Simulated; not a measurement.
CaAlHO$_{2}$ in space group P4/mmm (No. 123; Ca on 1d, Al on 1a, O on 2f, H on 1b) at seven volumes, DFT-PBEsol with PAW potentials, shape and atoms relaxed at each. One row is withheld.

| V (Å³/atom) | P (GPa) | gap on the k-mesh (eV) |
|---|---|---|
| 8.718 | 16.42 | 3.81 |
| 9.006 | 10.10 | 3.76 |
| 9.293 | 4.68 | 3.71 |
| 9.580 | 0.03 | 3.65 |
| 9.868 | ? | ? |
| 10.155 | -7.42 | 3.46 |
| 10.443 | -10.38 | 3.37 |

### Question
Fit the shown pressures and predict the withheld one.

### Answer
Third-order Birch–Murnaghan: P = (3/2)B₀(x^(7/2) − x^(5/2))[1 + (3/4)(B′ − 4)(x − 1)] with x = (V₀/V)^(2/3). Least squares on the six rows gives V₀ = 9.582 Å³/atom, B₀ = 143.6 GPa, B′ = 4.04. At V = 9.868, x = 0.9806 and P = -3.98 GPa. The run itself gave -3.98 GPa.

### Question
Do the same for the gap.

### Answer
A parabola in y = ln(V/V₀) gives E_g = 3.64 + (-2.5)y + (-8)y² eV; at y = 0.0294 that is 3.56 eV. The run gave 3.56 eV.

The start of the workflow was typed in or built on a structure type; neither database checked (COD, Materials Project) lists it. Whether it is the stable phase at ambient conditions was not checked. The cell was relaxed with PBEsol under the symmetry of its start. At this level the phase is dynamically unstable (imaginary phonons).

Potentials: the earlier of the program's two PAW sets. The files were generated under PBE; for other functionals the program regenerates the frozen cores, and for LDA and PBEsol the local potential too.
